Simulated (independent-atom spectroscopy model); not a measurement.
Model calculation of the refractive index n = 1 − δ + i β from Henke atomic scattering factors, independent atoms; the tables cover 30 eV to 30 keV.

The intended calculation: Mg₁₄SnBi, density 2.97 g/cm³, photon energy 8047.8 eV.

Question: This was typed. What does the program do?

```yaml
formula: Mg14SnBi
density: 2970   # g/cm3
photon_energy: 8047.8   # eV
```

Answer: It runs and returns δ = 8.546e-03, β = 4.945e-04. The density was typed in kg/m³, 1000 times too large, and δ and β scale with it. The sound input gives δ = 8.546e-06 and β = 4.945e-07.
